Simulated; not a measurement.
Input:

AlAs:
```
AlAs
1.0
    0.00000     2.81442     2.81442
    2.81442     0.00000     2.81442
    2.81442     2.81442     0.00000
Al As
1 1
Direct
  0.00000   0.00000   0.00000
  0.25000   0.25000   0.25000
```

This is the LDA-relaxed structure.

All from DFT-LDA with PAW potentials, unless another level is named. Give the largest static χ(2) component.

72 pm/V.

Give the static dielectric constant ε0 (ions relaxed, cell fixed).

11.4.

What about the electronic dielectric constant ε∞ (DFPT)?

9.44.

Space group F-43m (zinc blende). The LDA relaxation kept the symmetry of its start; phonons on a q-mesh show no instability. Spin–orbit coupling is left out wherever it is not named.

Potentials: the earlier of the program's two PAW sets. The files were generated under PBE; for other functionals the program regenerates the frozen cores, and for LDA and PBEsol the local potential too.
